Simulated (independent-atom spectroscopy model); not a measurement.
# CaWO₄: microprobe k-ratios

Material: CaWO₄, density 6.119 g/cm³ (from a cell in the Crystallography Open Database). k-ratios are calculated against notional pure-element standards by Monte Carlo with 8000 tracks; absorption is included, secondary fluorescence is not, and H to Be give no line. Absorption of lines under 1 keV comes from tables that are poor there, so their k-ratios are uncertain by tens of per cent; lines near an edge of the matrix are ill-defined too.

Beam 10 keV at normal incidence, take-off angle 40°.

| line | mass share (%) | k-ratio | k / mass fraction | escaping fraction | mean depth (nm) |
| --- | --- | --- | --- | --- | --- |
| Ca Kα | 13.9 | 0.154 | 1.11 | 0.92 | 120 |
| W Mα | 63.9 | 0.526 | 0.82 | 0.86 | 140 |
| O Kα | 22.2 | 0.128 | 0.58 | 0.35 | 160 |

Run: 0.40 s of CPU time on 1 thread of Intel(R) Xeon(R) Processor @ 2.60GHz (shared host), peak memory 0.87 GiB. The time includes the standards where they had not yet been cached.
